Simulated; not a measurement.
**Settings compared: CdHClO**

The command:

```bash
dft run input.yaml --threads 1 --pin off --max-ram 2560MiB --backend cpu --events-out ev --progress --plain --runs-dir out
```

Input:

```yaml
crystal:
  lattice:
    - [1.821983, 3.155765, 0.0]
    - [-1.821983, 3.155765, 0.0]
    - [0.0, 0.0, 10.22501]
  atoms:
    - { symbol: Cd, position: [0.3333, 0.3334, 0.0] }
    - { symbol: Cd, position: [0.6666, 0.6667, 0.5] }
    - { symbol: Cl, position: [0.3333, 0.3334, 0.337] }
    - { symbol: Cl, position: [0.6666, 0.6667, 0.837] }
    - { symbol: O, position: [0.0, 0.0, 0.1] }
    - { symbol: O, position: [0.0, 0.0, 0.6] }
    - { symbol: H, position: [0.0, 0.0, 0.0] }
    - { symbol: H, position: [0.0, 0.0, 0.5] }
  symmetry: { tolerance: 0.0003 }
kpoints:
  mp_grid: { grid: [6, 6, 2], shift: [0, 0, 0] }
magnetization:
  spin_polarized: false
scf:
  occupations: { method: fermi_dirac }
hamiltonian:
  pseudopotentials: { kind: paw }
  xc: r2scan
basis:
  ecutwfc: 500
output:
  forces: true
  stress: true
  eigenvalues: true
```

Origin of the cell: a database entry, scaled a little.

The smearing width isn't typed, so it takes its default of 0.1 eV.

Output of this run (shortened):

```
Warning: the atoms were moved onto the symmetric positions of the space group found under crystal.symmetry.tolerance 3.0e-4 (fractional; no operation is sought that the atoms, as they stand i […]
Pseudopotentials: kind: paw
Pseudopotential: Cd, paw, valence charge 20, recommended cutoff 500 eV (meta_gga), Cd.paw
Pseudopotential: Cl, paw, valence charge 7, recommended cutoff 500 eV (meta_gga), Cl.paw
Pseudopotential: O, paw, valence charge 6, recommended cutoff 500 eV (meta_gga), O.paw
Pseudopotential: H, paw, valence charge 1, recommended cutoff 500 eV (meta_gga), H.paw
Functional definition: r2SCAN
  exchange = r2scan_x(k0 = k0, k1 = k1, a1 = a1)
  correlation = r2scan_c
Crystal: 8 atoms, lattice volume = 117.583 Å³
Basis set: ecut = 500 eV, 3025 PW (Γ), exchange–correlation on 108×108×300 points (64 copies of the dense FFT grid, shifted against one another)
[… 15 lines left out …]
Initial density: superposition of atomic densities (neutral atoms: chi_scale 0, normalization atom), corrected by the library's trained network
Functional: x = r2scan, c = r2scan; τ floored in thin density (d = 2e-4 eV/Å³)
SCF iter   1: F=—  HF=-19874.390719 eV  Δρ=7.58e-3  dr2=5.53e-2  dr2_τ=2.16e-1  defer=7
SCF iter   2: F=—  HF=-19874.407780 eV  Δρ=4.54e-3  dr2=1.26e-2  dr2_τ=2.18e-3  defer=37
SCF iter   3: F=—  HF=-19874.409669 eV  Δρ=1.53e-3  dr2=2.87e-3  dr2_τ=4.18e-4  defer=23
SCF iter   4: F=—  HF=-19874.409461 eV  Δρ=3.37e-4  dr2=1.13e-4  dr2_τ=1.39e-5  defer=23
SCF iter   5: F=—  HF=-19874.409479 eV  Δρ=1.02e-4  dr2=1.50e-5  dr2_τ=7.86e-7  defer=23
SCF iter   6: F=—  HF=-19874.409524 eV  Δρ=2.30e-5  dr2=7.09e-7  dr2_τ=5.12e-8  defer=23
SCF iter   7: F=-19874.409524 eV  HF=-19874.409524 eV  Δρ=6.39e-6  dr2=4.83e-8  dr2_τ=4.06e-9
SCF 1 converged in 7 iterations: F = -19874.409524 eV  dr2 = 4.83e-8
SCF converged after 7 iterations
Free energy (F): -19874.409524 eV
Harris-Foulkes:  -19874.409524 eV  (|F-HF|=2.56e-8)
Internal energy: -19874.409524 eV  (E = F + TS)
E sigma→0 (E₀):  -19874.409524 eV
Entropy (-TS):   -0.000000 eV (-0.000 meV/atom)
Fermi energy:    6.607021 eV
--- Per-component energies (eV) ---
  E_band       = -1145.194162
  E_kinetic    = 1713.229399
  E_local      = -9452.872044  (includes V_loc(G=0)·N_el)
  E_nonlocal   = 228.705174
  E_hartree    = 4246.659903
  E_xc         = -709.052502
  E_vxc        = -996.868480  (∫ρ·V_xc dr)
  E_paw        = -9869.814571  (= ΣΔE_a)
  E_vpaw       = -1194.270618  (= ΣTr[D̂ρ^β])
  E_aug_tail   = 0.001197  (compensation charges beyond the density's cutoff)
  E_vtau       = 63.548324  (kinetic-family band-sum trace: ∫τ·v_τ [+ j·A + Jᵃ·Aᵃ] dr)
  E_ewald      = -6029.799842
  E_core_change = -1.466237  (= ΣΔE_core)
  E_smearing   = -0.000000  (= −TS)
  Σ components = -19874.409524   (vs F -19874.409524, Δ=0.00e0)
--- Forces (eV/Å), atoms counted from 1 ---
  atom   1  Cd     0.000000     0.000000     0.856439
[… 2 lines left out …]
  atom   4  Cl    -0.000000    -0.000000     0.520157
  atom   5  O      0.000000     0.000000    -3.021313
  atom   6  O      0.000000    -0.000000    -3.021313
  atom   7  H      0.000000    -0.000000     1.644731
  atom   8  H      0.000000     0.000000     1.644731
  max |Σ_I F_I| component: 2.76e-5 eV/Å
--- Stress (GPa, compression-positive) ---
        8.090140       0.000000       0.000000
        0.000000       8.090140       0.000000
        0.000000      -0.000000      -8.157841
  P = ⅓ Tr σ = 2.6741 GPa (26.741 kbar)
```

The same input was run again with these changes:

1. `kpoints.mp_grid.shift` [0, 0, 0] → [0.5, 0.5, 0.5]
2. `scf.mixing.algorithm` default → anderson; `scf.mixing.beta` default → 0.2; `scf.mixing.ndim` default → 4; `basis.ecutrho_ratio` default → 4
3. `basis.xc_grid` default → 3
4. `scf.n_extra_bands` default → 4; `scf.algorithm` default → density_mixing

```json
{"run": "base", "end": "converged", "SCF iterations": "7", "P (GPa)": "2.67", "max force component (eV/Å)": "3.021", "moment (μB)": "–", "ΔE(σ→0) (meV/atom)": "0"}
{"run": "1", "end": "converged", "SCF iterations": "7", "P (GPa)": "2.67", "max force component (eV/Å)": "3.021", "moment (μB)": "–", "ΔE(σ→0) (meV/atom)": "-0.07"}
{"run": "2", "end": "converged", "SCF iterations": "13", "P (GPa)": "2.67", "max force component (eV/Å)": "3.021", "moment (μB)": "–", "ΔE(σ→0) (meV/atom)": "0.00"}
{"run": "3", "end": "converged", "SCF iterations": "7", "P (GPa)": "2.67", "max force component (eV/Å)": "3.021", "moment (μB)": "–", "ΔE(σ→0) (meV/atom)": "0.00"}
{"run": "4", "end": "converged", "SCF iterations": "7", "P (GPa)": "2.67", "max force component (eV/Å)": "3.021", "moment (μB)": "–", "ΔE(σ→0) (meV/atom)": "0.00"}
```

Energies are compared only where functional, datasets, charge and starting cell are the same.

Caveats of the base run: the database entry stands far from equilibrium and may be faulty.

Run 1: the k mesh keeps only part of the crystal's symmetry.

The base run ran for 14 s on 1 thread of Arm Neoverse V1, on a shared host, peak memory 0.55 GiB, from the program's own first density.
